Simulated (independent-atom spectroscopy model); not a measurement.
Simulated survey. Each area is atoms × Dirac-Hartree-Slater cross section × dipole angular factor (unpolarised light) × TPP-2M mean free path, with flat transmission and tabulated elemental binding energies, so there are no chemical shifts. The TPP-2M gap parameter is set to 0, which shortens the paths if the solid is an insulator. Listed are full shells bound by more than 14 eV, with kinetic energy above 150 eV and area above 1 % of the strongest (a doublet is listed only if both partners pass the cuts on binding and kinetic energy, and then whole if its stronger partner passes 1 %); Auger lines and the 2s levels of N, O and F are left out, and shallow levels are bands in real solids. Conditions: photon energy 1486.7 eV, 60° between source and analyser; density 6.749 g/cm³.

Problem. Every element of the compound shows at least one peak. Which elements are present, and in what ratio?

```tsv
binding energy (eV)	relative intensity
17.0	3.2
19.8	1.6
37.8	1.7
47.3	7.7
50.5	4.0
81.4	3.7
99.2	6.7
99.8	3.4
109.0	44.2
149.7	12.3
206.5	18.5
223.2	8.8
291.0	7.3
307.2	45.7
311.9	31.5
496.5	36.3
521.3	17.9
628.1	12.7
883.8	100.0
902.4	67.5
1187.0	27.2
1274.0	9.9
```

In this model the signal per atom, relative to the largest, is 1.00 for the peak at 883.8, 0.457 for the peak at 307.2, 0.0613 for the peak at 149.7.

Solution. CeSi₂Rh. Assignments: 17.0 Ce 5p3/2, 19.8 Ce 5p1/2, 37.8 Ce 5s, 47.3 Rh 4p3/2, 50.5 Rh 4p1/2, 81.4 Rh 4s, 99.2 Si 2p3/2, 99.8 Si 2p1/2, 109.0 Ce 4d, 149.7 Si 2s, 206.5 Ce 4p3/2, 223.2 Ce 4p1/2, 291.0 Ce 4s, 307.2 Rh 3d5/2, 311.9 Rh 3d3/2, 496.5 Rh 3p3/2, 521.3 Rh 3p1/2, 628.1 Rh 3s, 883.8 Ce 3d5/2, 902.4 Ce 3d3/2, 1187.0 Ce 3p3/2, 1274.0 Ce 3p1/2. Intensity over signal per atom gives Ce 100.0/1.00 ≈ 100, Rh 45.7/0.457 ≈ 100, Si 12.3/0.0613 ≈ 200, in the ratio 1 : 1 : 2.
